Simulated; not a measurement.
BaSi2 (space group P-3m1)

```
CELL_PARAMETERS angstrom
      4.00537     0.00000     0.00000
     -2.00268     3.46875     0.00000
      0.00000     0.00000     5.15538
ATOMIC_POSITIONS crystal
  Ba 0.00000 0.00000 0.00000
  Si 0.66667 0.33333 0.55867
  Si 0.33333 0.66667 0.44133
```

The slice is a (1 -1 0 0) plane (indices of the conventional cell) through the point (0.000, 0.000, 0.000) (fractional), spanned by u = [110] and v = [001] in vectors of this cell: u (4.01 Å) and v (5.16 Å, at 90° to u). It covers one period; positions are fractions (u, v).

All values below come from LDA (plane waves to 420 eV, PAW, scalar-relativistic). k mesh 13×13×9. These are valence fields of a PAW run, semicore shells included where kept as valence: close to a nucleus they are smooth pseudo fields. BaSi2 was relaxed with its symmetry unable to fall. This structure of BaSi2 comes from the Materials Project and wasn't matched to a measured cell, so whether it has been observed is unchecked; the measured ambient cells at hand have space group No. 62.

**Question.** Predict the map of the electrostatic potential energy of an electron, from the cell's mean on the slice.

**Answer.** 
| v \ u | 0.00 | 0.16 | 0.32 | 0.48 | 0.64 | 0.80 | 0.96 |
|---|---|---|---|---|---|---|---|
| 0.88 | x | x | 3.3 | 7.6 | 5.2 | <0.0 | x |
| 0.75 | <0.0 | 3.2 | 6.8 | 7.8 | 7.3 | 4.3 | 0.1 |
| 0.62 | 7.6 | 7.7 | 6.3 | 3.9 | 5.6 | 7.5 | 7.6 |
| 0.50 | 8.8 | 8.3 | 5.0 | 0.6 | 3.7 | 7.8 | 8.8 |
| 0.38 | 7.6 | 7.7 | 6.3 | 3.9 | 5.6 | 7.5 | 7.6 |
| 0.25 | <0.0 | 3.2 | 6.8 | 7.8 | 7.3 | 4.3 | 0.1 |
| 0.12 | x | x | 3.3 | 7.6 | 5.2 | <0.0 | x |
| 0.00 | x | x | <0.0 | 6.7 | 3.1 | x | x |

Values: electrostatic potential energy of an electron, from the cell's mean, in eV. Points within 1 Å of a nucleus are blanked (x), as the pseudised field means little there. Values under 0 eV are set to 0. The zero, the cell's mean, hangs on the PAW cores.
